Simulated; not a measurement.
The following input was run with an electronic-structure code.

```yaml
crystal:
  lattice:
    - [4.4036286081, 0.0, 0.0]
    - [0.0, 4.4036286081, 0.0]
    - [0.0, 0.0, 4.6528018994]
  atoms:
    - { symbol: Ta, position: [0.0, 0.0, 0.0] }
    - { symbol: S, position: [0.0, 0.5, 0.0] }
    - { symbol: S, position: [0.5, 0.0, 0.0] }
    - { symbol: F, position: [0.0, 0.0, 0.5] }
basis:
  ecutwfc: 420
kpoints:
  mp_grid: { grid: [10, 10, 10] }
hamiltonian:
  xc: pbe
scf:
  occupations: { method: gaussian, width: 0.1 }
output:
  forces: true
  stress: true
  eigenvalues: true
```

Launched with
```bash
dft run input.yaml --threads 1 --pin off --max-ram 1331MiB --backend cpu --events-out ev --progress --plain --runs-dir out
```

Theory: DFT PBE, scalar-relativistic, plane waves, PAW.

Abridged output:

```
Pseudopotentials: kind: paw
Pseudopotential: Ta, paw, valence charge 13, recommended cutoff 420 eV (normal)
Pseudopotential: S, paw, valence charge 6, recommended cutoff 420 eV (normal)
Pseudopotential: F, paw, valence charge 7, recommended cutoff 420 eV (normal)
Functional definition: PBE
Crystal: 4 atoms, lattice volume = 90.227 Å³
Basis set: ecut = 420 eV, 1791 PW (Γ), exchange–correlation on 60×60×64 points (8 copies of the dense FFT grid, shifted against one another)
Bands: 20, of which v1, the nominal top of the filled ones, is band 16 counted from 1 (15 counted from 0)
Symmetry: 16 space group operations
Space group: P4/mmm (ITA 123), of the structure as read, at distance tolerance 4.5e-5 Å
k-points: 126 of 1000
Initial density: superposition of atomic densities (neutral atoms: chi_scale 0, normalization atom), corrected by the library's trained network
Initial wavefunctions: pseudopotential atomic-orbital guess
Functional: x = pbe(κ = 0.804, μ = 0.21951497), c = pbe(β = 0.06672455)
SCF iter   1: F=—  HF=-12545.530822 eV  |F-HF|=—  |Δ(HF+E_count)|=         —  Δρ=3.41e-3  dr2=1.08e-2  ethr=1.77e-3  ⟨swp⟩=5.6  Hψ=13018  notcnv=0
SCF iter   2: F=—  HF=-12545.529513 eV  |F-HF|=—  |Δ(HF+E_count)|=   1.31e-3  Δρ=1.30e-3  dr2=1.78e-3  ethr=3.38e-5  ⟨swp⟩=2.1  Hψ=4797  notcnv=0
SCF iter   3: F=—  HF=-12545.529226 eV  |F-HF|=—  |Δ(HF+E_count)|=   2.87e-4  Δρ=4.56e-4  dr2=2.96e-4  ethr=5.57e-6  ⟨swp⟩=2.0  Hψ=3869  notcnv=0
SCF iter   4: F=—  HF=-12545.529182 eV  |F-HF|=—  |Δ(HF+E_count)|=   4.35e-5  Δρ=1.55e-4  dr2=2.09e-5  ethr=9.24e-7  ⟨swp⟩=2.5  Hψ=3799  notcnv=0
SCF iter   5: F=—  HF=-12545.529209 eV  |F-HF|=—  |Δ(HF+E_count)|=   2.73e-5  Δρ=5.67e-5  dr2=1.75e-6  ethr=6.52e-8  ⟨swp⟩=2.0  Hψ=4099  notcnv=0
SCF iter   6: F=-12545.529209 eV  HF=-12545.529209 eV  |F-HF|=2.25e-8  |Δ(HF+E_count)|=   3.37e-7  Δρ=1.18e-5  dr2=7.03e-8  ethr=3.13e-10  ⟨swp⟩=4.4  Hψ=11605  notcnv=0
SCF 1 converged in 6 iterations: F = -12545.529209 eV  dr2 = 7.03e-8
SCF converged after 6 iterations
Free energy (F): -12545.529209 eV
Harris-Foulkes:  -12545.529209 eV  (|F-HF|=2.25e-8)
Internal energy: -12545.522755 eV  (E = F + TS)
E sigma→0 (E₀):  -12545.525982 eV
Entropy (-TS):   -0.006454 eV (-1.613 meV/atom)
Fermi energy:    5.382759 eV
--- Per-component energies (eV) ---
  E_band       = -347.221578
  E_kinetic    = 792.092588
  E_local      = -2522.341172  (includes V_loc(G=0)·N_el)
  E_nonlocal   = 146.274906
  E_hartree    = 954.400041
  E_xc         = -493.745141
  E_vxc        = -482.532114  (∫ρ·V_xc dr)
  E_paw        = -9798.370618  (= ΣΔE_a)
  E_vpaw       = -189.519164  (= ΣTr[D̂ρ^β])
  E_aug_tail   = 0.002217  (compensation charges beyond the density's cutoff)
  E_ewald      = -1623.835577
  E_smearing   = -0.006454  (= −TS)
--- Forces (eV/Å), atoms counted from 1 ---
  atom   1  Ta     0.00000000     0.00000000     0.00000000
  atom   2  S      0.00000000     0.00000000     0.00000000
  atom   3  S      0.00000000     0.00000000     0.00000000
  atom   4  F      0.00000000     0.00000000     0.00000000
--- Stress (GPa, compression-positive) ---
       28.627724       0.000000       0.000000
        0.000000      28.627724       0.000000
        0.000000       0.000000     -14.168303
  P = ⅓ Tr σ = 14.3624 GPa (143.624 kbar)
--- Band table (eV; the first three rows and the last of 126) ---
  k-point 0: bands = ["-63.5108", "-30.1414", "-30.1414", "-30.1413", "-17.7887", "-8.8147", "-7.4997", "-0.2221", "0.8964", "0.8964", "2.2969", "2.2969", "2.9546", "4.1586", "4.2163", "4.9756", "4.9756", "5.0270", "5.0270", "6.5621"]
  k-point 1: bands = ["-63.5108", "-30.1431", "-30.1414", "-30.1414", "-17.7743", "-8.8145", "-7.4980", "-0.3249", "0.8901", "0.8901", "2.2607", "2.2607", "2.8261", "4.1300", "4.2180", "4.9624", "4.9624", "5.1124", "5.1124", "6.8246"]
  k-point 2: bands = ["-63.5108", "-30.1478", "-30.1413", "-30.1413", "-17.7365", "-8.8141", "-7.4935", "-0.5846", "0.8730", "0.8730", "2.1749", "2.1749", "2.5562", "4.0566", "4.2225", "4.9596", "4.9596", "5.2973", "5.2973", "7.4360"]
  k-point 125: bands = ["-63.5100", "-30.1710", "-30.1710", "-30.1586", "-17.6307", "-6.7047", "-6.7047", "-2.0046", "-0.9722", "-0.7530", "-0.4082", "0.0934", "0.0934", "2.8800", "2.8800", "6.1109", "9.1912", "9.1912", "9.3590", "10.2210"]
```

The run converged.

It took 21 s on 1 thread of Arm Neoverse N1, with other jobs on the host, peak memory 0.46 GiB.

Spin–orbit coupling is left out, which can shift energies with elements as heavy as these.